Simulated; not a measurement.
## HfN and its competing phases

All numbers below come from DFT PBE, scalar-relativistic, plane waves, PAW. Settings: cutoff 420 eV, Γ-centred meshes spaced at most about 0.3 Å⁻¹, and about 0.25 Å⁻¹ or finer for metals (2π included), Gaussian smearing. No spin polarisation.

Formation energies are uncorrected and refer to the elements' standard structures at the same level (N₂ as a molecule).

Temperature and zero-point effects are left out. Spin–orbit coupling, which can matter for Hf, is left out. A magnetic state wasn't ruled out in cells without spin, among them P6/mmm.

The competitors are the elements and 5 reference phases of this chemical system (from databases or known types: Hf2N, Hf3N2, Hf3N4, Hf4N3, HfN), relaxed at the same level; other known phases may be missing.

The candidate was reached from: random cell.

Space group P6/mmm (No. 191). a = 3.433 Å, b = 3.433 Å, c = 3.970 Å, α = 90.00°, β = 90.00°, γ = 120.00°
```tsv
atom	site	symmetry	x	y	z
Hf	1b	6/mmm	0.0000	0.0000	0.5000
N	1a	6/mmm	0.0000	0.0000	0.0000
```

Q: Where does it stand against these competitors?

A: Not the lowest form: another structure of the same formula lies lower. Its formation energy is 0.630 eV/atom. The lowest competing phase at this composition is this:

| phase | space group | source | share of atoms | ΔE_f (eV/atom) |
| --- | --- | --- | --- | --- |
| HfN | Fm-3m (No. 225) | textbook type | 1.0000 | -1.657 |

The candidate lies 2.29 eV/atom above this phase. The candidate matches no cell in the subsets of the Crystallography Open Database and the Materials Project at hand. The margin is far too high for a likely synthesis.
